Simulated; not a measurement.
Ba2SrWO6 in space group C2/m (No. 12; Pearson symbol mS20) at seven volumes, the unnamed program at the PBEsol level (PAW), shape and atoms relaxed at each. One row is withheld.

```csv
V (Å³/atom),P (GPa),gap on the k-mesh (eV)
14.128,13.18,2.91
14.594,8.03,2.89
15.059,3.67,2.87
15.525,0.00,2.84
15.991,?,?
16.457,-5.64,2.78
16.922,-7.75,2.75
```

Question: Fit the shown pressures and predict the withheld one.

Answer: P = (3/2)B₀(x^(7/2) − x^(5/2))[1 + (3/4)(B′ − 4)(x − 1)] with x = (V₀/V)^(2/3). Least squares on the six rows gives V₀ = 15.527 Å³/atom, B₀ = 111 GPa, B′ = 4.84. At V = 15.991, x = 0.9806 and P = -3.04 GPa. The run itself gave -3.08 GPa.

Question: Do the same for the gap.

Answer: A parabola in y = ln(V/V₀) gives E_g = 2.84 + (-0.9)y + (-2)y² eV; at y = 0.0294 that is 2.81 eV. The run gave 2.81 eV.

The workflow started from a Materials Project entry (that database holds measured and hypothetical structures alike); the Crystallography Open Database copy checked does not list it. Its standing as an ambient phase is unchecked. The cell was relaxed with PBEsol under the symmetry of its start; whether a distortion lowers the energy is not shown. No spin polarisation was allowed. No Hubbard U is applied. Scalar-relativistic: spin–orbit coupling is off unless named, which matters more the heavier the elements.

Potentials: the later of the program's two PAW sets.
